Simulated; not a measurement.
## Energy landscape of ZrO2

40 relaxations of ZrO2 ended in 18 distinct structures; the lowest 14 are listed. These are r2SCAN (plane waves to 500 eV, PAW, scalar-relativistic) values and carry that method's errors.

```tsv
#	space group	Pearson	type	E − E(lowest) (eV/atom)	V (Å³/atom)	gap (eV, no SOC)	coordination	runs ending here	spin order
1	P2₁/c	mP12	AFLOW prototype A2B_mP12_14_2e_e (C43, as in ZrO2)	0.000	11.81	4.16	–	4	non-magnetic
2	Pca2₁	oP12	–	0.017	11.39	4.40	–	2	non-magnetic
3	P4₂/nmc	tP6	–	0.027	11.30	4.60	–	7	non-magnetic
4	Fm-3m	cF12	fluorite type	0.056	10.99	3.89	Zr 8 (cubic), O 4 (tetrahedral)	9	non-magnetic
5	Pbca	oP24	–	0.061	13.35	4.37	–	1	non-magnetic
6	Pnma	oP12	AFLOW prototype A2B_oP12_62_2c_c (C23, as in PbCl2)	0.089	10.11	3.45	–	1	non-magnetic
7	P-62m	hP9	AFLOW prototype A2B_hP9_189_fg_bc (C22, as in Fe2P)	0.121	9.99	2.29	–	2	non-magnetic
8	Pa-3	cP12	–	0.156	11.70	3.83	–	1	non-magnetic
9	P2/m	mP12	–	0.200	13.23	4.10	–	1	non-magnetic
10	P6₃mc	hP6	–	0.235	11.58	3.40	–	1	non-magnetic
11	P6₃/mmc	hP12	AFLOW prototype A2B_hP12_194_cg_f (C10, as in SiO2)	0.392	30.85	5.28	–	2	non-magnetic
12	Fd-3m	cF24	AFLOW prototype A2B_cF24_227_c_a (C9, as in SiO2)	0.392	30.86	5.28	–	2	non-magnetic
13	P6₂22	hP9	AFLOW prototype A2B_hP9_180_j_c (C8, as in SiO2)	0.402	25.27	5.10	–	2	non-magnetic
14	P4/mmm	tP3	–	0.586	13.19	0.05	–	1	non-magnetic
```

Coordination numbers (neighbours up to the widest gap in distance over summed covalent radii, below 1.35; n+m marks a second, longer set; metal–metal contacts left out). P2₁/c, mP12, AFLOW prototype A2B_mP12_14_2e_e (C43, as in ZrO2), non-magnetic is the lowest of the structures calculated here.

ZrO2 has the monoclinic space group P2₁/c (No. 14), Pearson symbol mP12. Conventional cell: a = 5.1543 Å, b = 5.2257 Å, c = 5.3313 Å, α = 90.00°, β = 99.41°, γ = 90.00°. Zr on 4e sees 7 O at 2.054–2.267 Å. O1 on 4e is coordinated by 3 Zr at 2.054–2.162 Å. O2 on 4e is surrounded by 4 Zr at 2.154–2.267 Å. (Neighbours: up to the widest gap in distance over summed covalent radii, below 1.35, at either atom; cation-cation and far metal-metal contacts left out.)

Probably no minimum, since a slightly shaken restart fell lower: P4/mmm, tP3, non-magnetic (by 0.35 eV/atom, to P6₃mc).  2 generated cells of layers, chains or molecules, poorly bound without dispersion, are left out. Each run could gain symmetry but not lose that of its start, so entries can be saddle points. From databases, or of a type measured for this composition: P2₁/c, mP12, AFLOW prototype A2B_mP12_14_2e_e (C43, as in ZrO2), non-magnetic; P4₂/nmc, tP6, non-magnetic; Fm-3m, cF12, fluorite type, non-magnetic; the others are generated cells (placed on structure types, drawn at random, substituted or restacked) that were not matched to a database entry here. Two of them are nonetheless known phases of ZrO2: Pca2₁ (the polar orthorhombic phase) and Pnma (the cotunnite-type high-pressure phase). The Pbca entry is a hypothetical brookite-type cell, not the denser high-pressure Pbca phase of ZrO2. Each structure is listed in the lowest spin state found for it. Energies are at zero temperature and pressure, without zero-point motion. No spin polarisation in the result. No Hubbard U is applied. Gaps of cells over 8 atoms come from the SCF mesh and high-symmetry points alone.
